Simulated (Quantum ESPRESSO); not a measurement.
**Hf: field gradients at the nuclei**

```
Hf
1.0
    4.96233     0.00000     0.00000
   -2.48117     4.29750     0.00000
    0.00000     0.00000     3.08623
Hf
3
Direct
  0.66667   0.33333   0.50000
  0.33333   0.66667   0.50000
  0.00000   0.00000   0.00000
```
The cell comes from the Materials Project (a computed structure). It is Hf in P6/mmm; whether this form has been observed was not checked. Stability against distortions was not tested. The run has no spin polarisation.

Computed: field gradients by the PAW reconstruction of the field gradient on a scalar-relativistic PBE ground state (a modified build of Quantum ESPRESSO, JTH datasets), 20 Ha, k-mesh 9×9×13 through Γ.

```
site              site symmetry  Vzz (10²¹ V/m²)   η_Q  ∣C_Q∣ (MHz)
----------------  -------------  ---------------  ----  -----------
Hf1 (atoms 1, 2)           -6m2            -8.59  0.00  700 (¹⁷⁷Hf)
Hf2 (atom 3)              6/mmm            -6.77  0.00  552 (¹⁷⁷Hf)
```

Quadrupole moments taken as inputs (sizes, barn, from the tables of PySCF and pymatgen): ¹⁷⁷Hf 3.37.

Principal values are ordered |Vxx| ≤ |Vyy| ≤ |Vzz|, η = (Vxx − Vyy)/Vzz, and C_Q = eQVzz/h is given by its size. Cores are frozen. Hf had no test against all-electron runs. Spin–orbit coupling is left out, a limit on Hf. This crystal comes out metallic or nearly gapless here; its field gradients are sensitive to mesh and smearing.
